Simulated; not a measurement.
### Question
Each is relaxed and computed with plane-wave PAW r²SCAN. Which is the only metal?
A. SiO2, P4_12_12 (Si on 4a, O on 8b)
B. SiGe, wurtzite
C. HfSiO4, I4_1/amd (O on 16h, Si on 4b, Hf on 4a)
D. LaSi2Ir2, I4/mmm (Si on 4e, Ir on 4d, La on 2a)

### Answer
D, LaSi2Ir2, I4/mmm (Si on 4e, Ir on 4d, La on 2a). LaSi2Ir2: metal; SiO2: gap 6.35 eV (direct); HfSiO4: gap 6.00 eV (indirect); SiGe: gap 0.66 eV (indirect). Standing as an ambient phase not checked: LaSi2Ir2, I4/mmm (Si on 4e, Ir on 4d, La on 2a); SiGe, wurtzite. All cells were relaxed under the symmetry of their starts (and spin orders); stability against distortions was not tested throughout. Rows with no word on spin ran without spin polarisation. Scalar-relativistic: spin–orbit coupling is off unless named, which matters more the heavier the elements.

Potentials: the later of the program's two PAW sets.
